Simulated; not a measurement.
## Mo as a free-standing sheet: computed properties

Mo:
```
CELL_PARAMETERS angstrom
      3.08474     0.00000     0.00000
     -1.54237     2.67146     0.00000
      0.00000     0.00000    30.00000
ATOMIC_POSITIONS crystal
  Mo 0.33333 0.66667 0.47321
  Mo 0.66667 0.33333 0.52679
```
Free-standing layer in the xy plane with vacuum along z and no interaction between images.

Method: r²SCAN+D4 in a plane-wave PAW code. Lattice and atoms are relaxed at this level; other levels are named.

### Structure

```json
{
 "In-plane lattice": "a = 3.085 Å",
 "distance_between_the_outermost_nuclei": "1.61 Å"
}
```

### Electronic structure

```json
{
 "electronic_character": "metallic",
 "work_function": "3.98 eV",
 "Gap with spin–orbit coupling": "none"
}
```

Space group P-3m1 (buckled honeycomb). The layer was typed in or built on a layer type; whether it exists free-standing was not checked. Symmetry was held in the r²SCAN+D4 relaxation; its stability against distortions is not shown here. The workflow began spin-polarised and lost its moments. The pairwise dispersion correction was not fitted to metals. Spin–orbit coupling is left out wherever it is not named.

Potentials: the later of the program's two PAW sets.
